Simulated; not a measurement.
PdP₂:
```
PdP2
1.0
    5.82587     0.00000     0.00000
    0.00000     5.82587     0.00000
    0.00000     0.00000    26.00000
Pd P
2 4
Direct
  0.00000   0.00000   0.50000
  0.50000   0.50000   0.50000
  0.12432   0.62432   0.50000
  0.87568   0.37568   0.50000
  0.62432   0.87568   0.50000
  0.37568   0.12432   0.50000
```
Free-standing layer in the xy plane with vacuum along z and no interaction between images.

Relaxed with r²SCAN+D4. DFT-r²SCAN+D4 with PAW potentials gives a gap of 0.19 eV.

Question: What gap does HSE06 give on the same cell (PAW)?

Answer: 0.68 eV, 0.49 eV more. The hybrid was solved on a coarser mesh and at special points; its gap is the smallest among all of these.

| k | v1 r²SCAN+D4 | c1 r²SCAN+D4 | v1 HSE06 | c1 HSE06 |
|---|---|---|---|---|
| Γ | -1.44 | 1.59 | … | … |
| M | 0.00 | 0.19 | 0.00 | 0.68 |
| X | -0.98 | 1.49 | … | … |

Question: Top valence (v1) and lowest conduction level (c1) in eV from each method's valence maximum (which need not be a listed point): supply the withheld HSE06 values.

Answer: 
- X, v1 HSE06: -1.06
- X, c1 HSE06: 2.03
- Γ, v1 HSE06: -1.57
- Γ, c1 HSE06: 2.06

Cost on shared cores: the r²SCAN+D4 run (SCF on a 6×6×1 mesh, then bands and DOS) very roughly 12 core-minutes, the HSE06 run (SCF on 4×4×1, then a few points) around 50 core-minutes (rough); the tasks are unlike.

Space group P4/mbm (planar pentagonal (Cairo)-type). The layer was typed in or built on a layer type; whether it exists free-standing was not checked. It is flat by the symmetry kept. Symmetry was held in the r²SCAN+D4 relaxation; whether a distortion lowers the energy is not shown. The run is not spin-polarised. Scalar-relativistic: spin–orbit coupling is off unless named, which matters more the heavier the elements.

Potentials: the later of the program's two PAW sets.
